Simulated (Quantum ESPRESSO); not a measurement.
Field gradients of SnSe from PBE PAW (JTH datasets; density from pw.x of a modified build of Quantum ESPRESSO, gradients reconstructed from it by a script). The input of pw.x:

```
&CONTROL
  calculation = 'scf'
  prefix = 'x'
  pseudo_dir = './pseudo'
  outdir = './out'
  tprnfor = .true.
/
&SYSTEM
  ibrav = 0
  nat = 4
  ntyp = 2
  ecutwfc = 40
  ecutrho = 160
  occupations = 'smearing'
  smearing = 'fd'
  degauss = 0.006
  nbnd = 29
/
&ELECTRONS
  mixing_beta = 0.4
  electron_maxstep = 150
  conv_thr = 1e-10
/
ATOMIC_SPECIES
Sn 118.710 Sn.GGA_PBE-JTH.UPF
Se 78.971 Se.GGA_PBE-JTH.UPF
CELL_PARAMETERS angstrom
    2.135330000000    -6.024035000000     0.000000000000
    2.135330000000     6.024035000000     0.000000000000
    0.000000000000     0.000000000000     4.259940000000
ATOMIC_POSITIONS crystal
Sn     0.128710000000     0.871290000000     0.250000000000
Sn     0.871290000000     0.128710000000     0.750000000000
Se     0.353270000000     0.646730000000     0.250000000000
Se     0.646730000000     0.353270000000     0.750000000000
K_POINTS automatic
6 6 5 0 0 0
```
Geometry: a computed entry of the Materials Project; it was not checked against measured cells. It is SnSe in Cmcm; whether this form has been observed was not checked. Stability against distortions was not tested. Forces on the atoms reach 0.19 eV/Å at this level.

Vzz is the sum of three terms, each taken along its main axis: the smooth valence density, the ions (nucleus and frozen core) with the augmentation charges of all other spheres, and the all-electron minus smooth density in the atom's own sphere. The split hangs on the datasets.  Cores are frozen. Sn, Se had no test against all-electron runs. Spin–orbit coupling is left out, a limit on Sn.

```tsv
site	smooth valence density	ions and other spheres	own sphere	Vzz (a.u.)
Sn (atoms 1, 2)	-0.012	0.006	(withheld)	(withheld)
Se (atoms 3, 4)	0.010	-0.011	(withheld)	(withheld)
```

**Question.** What belongs in the gaps?

**Answer.** 
- Sn (atoms 1, 2), own sphere: -1.294
- Sn (atoms 1, 2), Vzz (a.u.): -1.300
- Se (atoms 3, 4), own sphere: -0.056
- Se (atoms 3, 4), Vzz (a.u.): -0.057
